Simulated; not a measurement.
ZrRu (rock salt, space group No. 225), a = 5.2871 Å, b = 5.2871 Å, c = 5.2871 Å, α = 90.00°, β = 90.00°, γ = 90.00°; the cell used has 2 atoms.

Relaxed with PBEsol.

Problem. Decompose the optical modes at the zone centre into irreducible representations, and say which are infrared and Raman allowed.

Solution. Point group m-3m: Γ_opt = T1u. Infrared: T1u. Raman: none.

Problem. Assign frequencies (DFPT, the unnamed program at the PBEsol level (PAW)).

Solution. T1u 170 cm⁻¹.

Space group Fm-3m (rock salt). The start of the workflow was typed in or built on a structure type; neither database checked (COD, Materials Project) lists it. COD files the formula under space group No. 221, so this cell is another polymorph or a model. Whether it is the stable phase at ambient conditions was not checked. The cell was relaxed with PBEsol under the symmetry of its start. At this level the phase is mechanically unstable. No spin polarisation was allowed. As this level gives no gap, phonon frequencies hold no LO–TO term and depend on the k-mesh and smearing (Fermi–Dirac, 0.1 eV here).

Potentials: the earlier of the program's two PAW sets. The files were generated under PBE; for other functionals the program regenerates the frozen cores, and for LDA and PBEsol the local potential too.
